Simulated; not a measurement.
CdSe in space group P6_3mc (No. 186; Cd on 2a, Cd on 2b, Se on 2a, Se on 2b) at seven volumes, DFT-HSE06 with PAW potentials, shape and atoms relaxed at each. One row is withheld.

```tsv
V (Å³/atom)	P (GPa)	gap on the k-mesh (eV)
26.393	5.86	1.73
27.264	3.57	1.66
28.134	?	?
29.004	-0.01	1.50
29.874	-1.39	1.43
30.744	-2.57	1.35
31.614	-3.57	1.28
```

Q: Fit the shown pressures and predict the withheld one.

A: P = (3/2)B₀(x^(7/2) − x^(5/2))[1 + (3/4)(B′ − 4)(x − 1)] with x = (V₀/V)^(2/3). Least squares on the six rows gives V₀ = 29.001 Å³/atom, B₀ = 50.2 GPa, B′ = 4.52. At V = 28.134, x = 1.0204 and P = 1.63 GPa. The run itself gave 1.63 GPa.

Q: Do the same for the gap.

A: A parabola in y = ln(V/V₀) gives E_g = 1.50 + (-2.5)y + (-1)y² eV; at y = -0.0304 that is 1.58 eV. The run gave 1.58 eV.

A made-up cell: these elements were put on the sites of a structure type. Its sites differ from those of the usual phase in this space group: another stacking or structure type. Symmetry was held in the HSE06 relaxation; whether a distortion lowers the energy is not shown. Spin–orbit coupling is left out wherever it is not named.

Potentials: the later of the program's two PAW sets.
